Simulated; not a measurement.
Mo₂N:
```
CELL_PARAMETERS angstrom
     -2.12693     2.12693     4.01256
      2.12693    -2.12693     4.01256
      2.12693     2.12693    -4.01256
ATOMIC_POSITIONS crystal
  Mo 0.98910 0.48910 0.50000
  Mo 0.23910 0.23910 0.00000
  Mo 0.76090 0.76090 0.00000
  Mo 0.51090 0.01090 0.50000
  N  0.25000 0.75000 0.50000
  N  0.50000 0.50000 0.00000
```

Relaxed with PBE. Special points in fractions of this cell's reciprocal vectors: Γ (0.000, 0.000, 0.000); X (0.000, 0.000, 0.500); P (0.250, 0.250, 0.250); N (0.000, 0.500, 0.000); M (0.500, 0.500, -0.500); S (0.320, 0.680, -0.320); S0 (-0.320, 0.320, 0.320); R (-0.140, 0.140, 0.500); G (0.500, 0.500, -0.140).

Q: List the band energies nearest the Fermi level at these points for PBE in a plane-wave PAW code.

A: In eV from the Fermi level; about four levels below and three above (degenerate sets whole), none deeper than 8.9 eV; points with the same levels are listed once.

```json
[
 {"k": "Γ", "below": "-0.91 -0.91 -0.59 -0.59 -0.35", "above": "0.30 1.69 2.33"},
 {"k": "X", "below": "-1.89 -1.89 -1.67 -1.67", "above": "0.06 0.06 1.44 1.44"},
 {"k": "P", "below": "-1.45 -1.45 -1.30 -1.30", "above": "0.70 0.70 1.01 1.01"},
 {"k": "N", "below": "-1.83 -0.69 -0.34 -0.12", "above": "0.28 1.09 1.15"},
 {"k": "M", "below": "-3.62 -3.62 -0.04 -0.04", "above": "0.11 0.11 0.57 0.57"},
 {"k": "S", "below": "-1.24 -1.21 -0.32 -0.20", "above": "0.88 1.16 1.21"},
 {"k": "R", "below": "-2.41 -2.41 -1.72 -1.72", "above": "0.43 0.43 1.04 1.04"}
]
```

Space group I4_1/amd (anti-anatase). The first step of the workflow began from a Materials Project structure, measured or hypothetical; the Crystallography Open Database files this formula in space group No. 141, but the cells were not matched. Its standing as an ambient phase is unchecked. Symmetry was held in the PBE relaxation; its stability against distortions is not shown here. No spin polarisation was allowed. Scalar-relativistic: spin–orbit coupling is off unless named, which matters more the heavier the elements.

Potentials: the later of the program's two PAW sets.
